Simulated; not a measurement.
Relaxed-ion elastic tensor of EuS (rock salt, Fm-3m) in GPa (Voigt order), DFT-PBEsol with PAW potentials; density 6.52 g/cm³, 23.45 Å³ per atom.

```
 165   8.8   8.8   0.0   0.0   0.0
 8.8   165   8.8   0.0   0.0   0.0
 8.8   8.8   165   0.0   0.0   0.0
 0.0   0.0   0.0  30.7   0.0   0.0
 0.0   0.0   0.0   0.0  30.7   0.0
 0.0   0.0   0.0   0.0   0.0  30.7
```

Question: Is the crystal mechanically stable?

Answer: Yes: the smallest eigenvalue of C is 30.7 GPa.

Question: Work out the Voigt, Reuss and Hill averages.

Answer: K_V = 60.8, K_R = 60.8, K_H = 60.8; G_V = 49.6, G_R = 40.5, G_H = 45.0 GPa.

Question: Give Young's modulus, Poisson's ratio, Pugh's ratio and the universal anisotropy index.

Answer: E = 9KG/(3K + G) = 108 GPa; ν = 0.20; K/G = 1.35 (brittle by the Pugh limit of 1.75); A_U = 5G_V/G_R + K_V/K_R − 6 = 1.12.

Question: Estimate the sound speeds and the Debye temperature.

Answer: v_l = √((K + 4G/3)/ρ) = 4310 m/s, v_t = √(G/ρ) = 2630 m/s, mean 2900 m/s; Θ = (h/k)(3n/4πV)^(1/3) v_m = 302 K.

The PBEsol relaxation kept the symmetry of its start. Spin order of the final state: ferromagnetic, chosen from 3 collinear starts compared on coarse meshes (ties went to the first, and starts can fall back to one state), not a proven ground state. Caveat: open 4f shells can settle in a state that is not the lowest. No Hubbard U is applied. As this level gives no gap, shear constants depend on the k-mesh and smearing (Fermi–Dirac, 0.1 eV here). Scalar-relativistic: spin–orbit coupling is off unless named, which matters more the heavier the elements.

Potentials: the later of the program's two PAW sets.
